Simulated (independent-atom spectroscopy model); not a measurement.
Neutron scattering length density of HoNi₂

Material: HoNi₂, density 10.338 g/cm³ (from a cell in the Crystallography Open Database). Computed from tabulated neutron scattering lengths and cross sections; absorption goes as the wavelength, and magnetic scattering is left out. The tabulated length and coherent cross section of Ho come from different measurements.

Wavelength 1.798 Å.

- Scattering length density: 6.40 × 10⁻⁶ Å⁻²
- Critical q: 0.0179 Å⁻¹
- Absorption coefficient: 1.62 cm⁻¹
- Incoherent coefficient: 0.237 cm⁻¹
- N × coherent cross section (no crystal structure): 0.764 cm⁻¹
- 1/e length, absorption and incoherent: 5.37 mm
- X-ray scattering length density at Cu Kα (rₑNΣf₁, Henke): 62.9 × 10⁻⁶ Å⁻²
